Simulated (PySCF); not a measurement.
**C4H11N (SMILES CCNCC): properties at several levels of theory**

| quantity | value | level | conditions |
|---|---|---|---|
| highest occupied level | -7.78 eV | M06-2X/def2-TZVP, PySCF | [1] |
| highest occupied level | -4.96 eV | PBE/def2-TZVP, PySCF | [1] |
| highest occupied level | -5.22 eV | r2SCAN/def2-TZVP, PySCF | [1] |
| orbital gap | 9.61 eV | M06-2X/def2-TZVP, PySCF | [1] |
| orbital gap | 5.35 eV | PBE/def2-TZVP, PySCF | [1] |
| orbital gap | 6.35 eV | r2SCAN/def2-TZVP, PySCF | [1] |

[1] gas phase, geometry B3LYP-D3(BJ)/def2-SVP.

Levels differ between rows, so values are not all on one footing.
